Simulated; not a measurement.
In plane-wave PAW HSE06, C in the lonsdaleite structure (P6_3/mmc) relaxes to a = 2.493 Å, c = 4.150 Å. C has 4 nearest neighbours from 1.53 Å (tetrahedral).

The Kohn–Sham gap is 4.33 eV (indirect). The valence maximum lies at Γ and the conduction minimum at K (2 equivalent valleys).

The bulk modulus is 470 GPa.

Symmetry was held in the HSE06 relaxation. The hybrid was solved on a coarse mesh, the path and, where they were found, the r²SCAN edge points; its band edges are the extreme levels among these.

Potentials: the later of the program's two PAW sets.
